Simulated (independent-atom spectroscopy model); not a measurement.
Model calculation of the angle-resolved photoelectron peak ratio of a uniform film on a substrate, with effective attenuation lengths from TPP-2M inelastic mean free paths (nominal band gaps) corrected for elastic scattering by the single-scattering albedo, Dirac-Hartree-Slater cross sections, magic-angle geometry in the dipole approximation. Angles are from the surface normal. Film TiSi₂ (3.7 g/cm³) on GaN (6.15 g/cm³), photon energy 1253.6 eV, peaks Ti 2p3/2 (film) and Ga 3p3/2 (substrate).

Attenuation lengths: 1.53 nm for the film peak in the film, 2.09 nm for the substrate peak in the film and 1.76 nm in the substrate.

Task: The model is R = R∞·[1 − exp(−d/(L_f cos θ))]/exp(−d/(L_s cos θ)), with L_f and L_s the lengths of the film and substrate peaks in the film, and R∞ = 1.114 the ratio of the two bulk signals. How thick is the film?

| emission angle (°) | film/substrate ratio |
| --- | --- |
| 0 | 1.30 |
| 10 | 1.33 |
| 20 | 1.41 |
| 30 | 1.57 |
| 40 | 1.86 |
| 45 | 2.08 |
| 50 | 2.39 |
| 55 | 2.85 |

Result: d = 1.4 nm. At normal emission 1 − exp(−d/L_f) = 0.599 and exp(−d/L_s) = 0.513, which gives R ≈ 1.30.
